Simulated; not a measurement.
Is this Si5Mo stable against decomposition?

The calculation used DFT PBE, scalar-relativistic, plane waves, PAW. Settings: cutoff 420 eV, Γ-centred meshes spaced at most about 0.3 Å⁻¹, and about 0.25 Å⁻¹ or finer for metals (2π included), Gaussian smearing. No spin polarisation.

Formation energies are uncorrected and refer to the elements' standard structures at the same level.

All energies are static (0 K, no zero-point motion).

The competitors are the elements and 5 reference phases of this chemical system (from databases or known types: Si2Mo, Si2Mo3, Si3Mo5, SiMo, SiMo3), relaxed at the same level; other known phases may be missing.

The candidate was reached from: random cell.

```cif
data_structure
_symmetry_space_group_name_H-M 'R-3m:H'
_symmetry_Int_Tables_number 166
_cell_length_a 7.5621
_cell_length_b 7.5621
_cell_length_c 7.0303
_cell_angle_alpha 90.000
_cell_angle_beta 90.000
_cell_angle_gamma 120.000
_cell_volume 348.17
loop_
_atom_site_label
_atom_site_type_symbol
_atom_site_symmetry_multiplicity
_atom_site_Wyckoff_symbol
_atom_site_fract_x
_atom_site_fract_y
_atom_site_fract_z
_atom_site_occupancy
Si1 Si 9 d 0.83333 0.66667 0.16667 1
Si2 Si 6 c 0.00000 0.00000 0.34608 1
Mo1 Mo 3 a 0.00000 0.00000 0.00000 1
```

The lowest competing mixture at this composition:

```json
{"phase": "Si", "space group": "-", "source": "element", "share of atoms": "0.5000", "ΔE_f (eV/atom)": "-0.0007"}
{"phase": "Si2Mo", "space group": "I4/mmm (No. 139)", "source": "COD", "share of atoms": "0.5000", "ΔE_f (eV/atom)": "-0.494"}
```

The lowest database cell of Si (-0.0007) lies slightly below the reference, hence the non-zero entry.

Q: What are the hull's energy here, the candidate's formation energy and its margin?

A: The hull lies at -0.247 eV/atom, the weighted sum of the last column. The candidate has 0.581 eV/atom, which is 0.83 eV/atom above it. The candidate matches no cell in the subsets of the Crystallography Open Database and the Materials Project at hand. A phase this far over the hull is unlikely to be made. It holds Si–Si bonds in all directions (shortest 2.16 Å).
